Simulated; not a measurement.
Bi2Se3:
```
CELL_PARAMETERS angstrom
      2.07226     1.19642     9.47834
     -2.07226     1.19642     9.47834
      0.00000    -2.39284     9.47834
ATOMIC_POSITIONS crystal
  Bi 0.40090 0.40090 0.40090
  Bi 0.59910 0.59910 0.59910
  Se 0.00000 0.00000 0.00000
  Se 0.21047 0.21047 0.21047
  Se 0.78953 0.78953 0.78953
```

Relaxed with PBE+D3(BJ). Special points in fractions of this cell's reciprocal vectors: Γ (0.000, 0.000, 0.000); T (0.500, 0.500, 0.500); H2 (0.823, 0.177, 0.500); H0 (0.500, -0.177, 0.177); L (0.500, 0.000, 0.000); S0 (0.339, -0.339, 0.000); S2 (0.661, 0.000, 0.339); F (0.500, 0.000, 0.500).

Question: List the band energies nearest the valence-band maximum at these points for DFT-PBE+D3(BJ) with PAW potentials.

Answer: In eV from the valence-band maximum; about four levels below and three above (degenerate sets whole), none deeper than 8.9 eV; points with the same levels are listed once.

```json
[
 {"k": "Γ", "below": "-1.91 -1.91 -1.25 -1.25 0.00", "above": "0.16 1.30 1.30"},
 {"k": "T", "below": "-1.58 -1.48 -1.48 -0.54", "above": "0.68 1.65 1.65"},
 {"k": "H2", "below": "-2.66 -1.97 -1.12 -0.74", "above": "1.56 2.13 2.81"},
 {"k": "L", "below": "-3.06 -2.28 -1.27 -0.56", "above": "0.78 1.79 2.95"},
 {"k": "S0", "below": "-3.04 -1.78 -1.32 -0.71", "above": "1.56 2.44 2.52"},
 {"k": "F", "below": "-1.97 -1.93 -1.75 -1.01", "above": "1.28 1.91 2.52"}
]
```

Space group R-3m. The cell was relaxed with PBE+D3(BJ) under the symmetry of its start. Spin–orbit coupling is left out wherever it is not named.

Potentials: the later of the program's two PAW sets.
